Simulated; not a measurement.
MoSe2:
```yaml
crystal:
  lattice:
    - [3.24836, 0.00000, 0.00000]
    - [-1.62418, 2.81316, 0.00000]
    - [0.00000, 0.00000, 12.74184]
  atoms:
    - { symbol: Mo, position: [0.33333, 0.66667, 0.25000] }
    - { symbol: Mo, position: [0.66667, 0.33333, 0.75000] }
    - { symbol: Se, position: [0.33333, 0.66667, 0.61993] }
    - { symbol: Se, position: [0.66667, 0.33333, 0.11993] }
    - { symbol: Se, position: [0.66667, 0.33333, 0.38007] }
    - { symbol: Se, position: [0.33333, 0.66667, 0.88007] }
```

x, y and z are the axes in which the lattice vectors are written.

**Question.** Give the high-frequency dielectric tensor and the Born effective charge tensors of the independent atoms from DFPT, plane-wave PAW LDA.

**Answer.** 
ε∞:
```
16.8  0.00  0.00
0.00  16.8  0.00
0.00  0.00  8.80
```
Z* of atom 1 (Mo), rows: field, columns: displacement, in e:
```
-1.87   0.00   0.00
 0.00  -1.87   0.00
 0.00   0.00  -1.16
```
Z* of atom 3 (Se), rows: field, columns: displacement, in e:
```
0.94  0.00  0.00
0.00  0.94  0.00
0.00  0.00  0.58
```

Space group P6_3/mmc. The cell was relaxed with LDA under the symmetry of its start; phonons on a q-mesh show no instability. The run is not spin-polarised. A crystal of weakly bound layers computed without a dispersion correction: the cell and the soft elastic constants depend strongly on that. Spin–orbit coupling is left out wherever it is not named.

Potentials: the later of the program's two PAW sets.
